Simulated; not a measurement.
# 17O NMR of the central transition in Ga₄SiO₈

Cell: a computed structure from the Materials Project (it need not be an observed phase), atoms as given.

```yaml
crystal:
  lattice:
    - [6.22475, -1.49125, 0.00000]
    - [6.22475, 1.49125, 0.00000]
    - [-5.54472, 0.00000, 7.60069]
  atoms:
    - { symbol: Ga, position: [0.75518, 0.75518, 0.35570] }
    - { symbol: Ga, position: [0.46128, 0.46128, 0.27831] }
    - { symbol: Ga, position: [0.53872, 0.53872, 0.72169] }
    - { symbol: Ga, position: [0.24482, 0.24482, 0.64430] }
    - { symbol: Si, position: [0.00000, 0.00000, 0.00000] }
    - { symbol: O, position: [0.88550, 0.88550, 0.29872] }
    - { symbol: O, position: [0.84814, 0.84814, 0.79413] }
    - { symbol: O, position: [0.64621, 0.64621, 0.46306] }
    - { symbol: O, position: [0.44492, 0.44492, 0.06843] }
    - { symbol: O, position: [0.55508, 0.55508, 0.93157] }
    - { symbol: O, position: [0.35379, 0.35379, 0.53694] }
    - { symbol: O, position: [0.15186, 0.15186, 0.20587] }
    - { symbol: O, position: [0.11450, 0.11450, 0.70128] }
```

Atom numbers follow the list; atoms alike are taken as one site, whose name carries the number of the first.

All values are calculated (DFT, r2SCAN, plane waves and PAW, scalar-relativistic, 500 eV cutoff, Γ-centred 8×8×3 k-points, Fermi–Dirac smearing 0.02 eV), not measured.

17O has I = 5/2 and Q = -25.58 mb (Pyykkö 2018); at 7.05 T its Larmor frequency is ν₀ = 40.7 MHz. Only the quadrupole interaction is simulated: positions count from each site's isotropic chemical shift, and J coupling is left out, as are shift anisotropy and dipolar coupling, which fast spinning averages.

(1) Simulate the second-order pattern (fast magic-angle spinning, Gaussian broadening 0.4 kHz) of site O9 (1 Ga at 1.86 Å, 2 Si at 1.90 Å).

Answers

(1) The calculation gives C_Q = 6.99 MHz and η = 0.01, so ν_Q = 1.05 MHz and the centre of gravity lies at -177 ppm (-7.20 kHz).

```
offset (kHz)  height
      -18.71       0
      -18.16       1
      -17.60       4
      -17.05       4
      -16.50       4
      -15.94       5
      -15.39       5
      -14.84       5
      -14.28       5
      -13.73       5
      -13.18       5
      -12.63       5
      -12.07       6
      -11.52      28
      -10.97      79
      -10.41      48
       -9.86      39
       -9.31      35
       -8.75      33
       -8.20      32
       -7.65      31
       -7.10      31
       -6.54      32
       -5.99      33
       -5.44      34
       -4.88      37
       -4.33      41
       -3.78      49
       -3.22      68
       -2.67     100
       -2.12       8
       -1.57       0
```

At O9 V_zz stands upright on the plane through its three neighbours (within 2°).

At this cell the r2SCAN pressure is -8 GPa, so with r2SCAN the cell would shrink if it were relaxed. The entry's cell may itself be off.

Run time: the run behind this (13 atoms in its input) took 85 s on one thread of Arm Neoverse V2. Launch command: `dft run input.yaml --threads 1 --pin off --max-ram 2560MiB --backend cpu --events-out ev --progress --plain --runs-dir out`. The host was shared, and the program was a development build.
